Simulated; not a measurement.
A hypothetical form of Ge (not the diamond phase) in space group Fd-3m (No. 227; Ge on 32e) at seven volumes, the unnamed program at the PBE level (PAW), atoms relaxed in a fixed cubic cell at each. One row is withheld.

```
V (Å³/atom)  P (GPa)
-----------  -------
61.277          1.41
63.297          0.84
65.317          0.40
67.338          0.00
69.358         -0.36
71.378             ?
73.398         -0.92
```

Q: Fit the shown pressures and predict the withheld one.

A: P = (3/2)B₀(x^(7/2) − x^(5/2))[1 + (3/4)(B′ − 4)(x − 1)] with x = (V₀/V)^(2/3). Least squares on the six rows gives V₀ = 67.287 Å³/atom, B₀ = 12.5 GPa, B′ = 3.87. At V = 71.378, x = 0.9614 and P = -0.66 GPa. The run itself gave -0.66 GPa.

The start of the workflow was typed in or built on a structure type. Its sites differ from those of the usual phase in this space group: another stacking or structure type. The PBE relaxation kept the symmetry of its start; whether a distortion lowers the energy is not shown. The volume moved by 55 % from the start of the relaxation.

Potentials: the later of the program's two PAW sets.
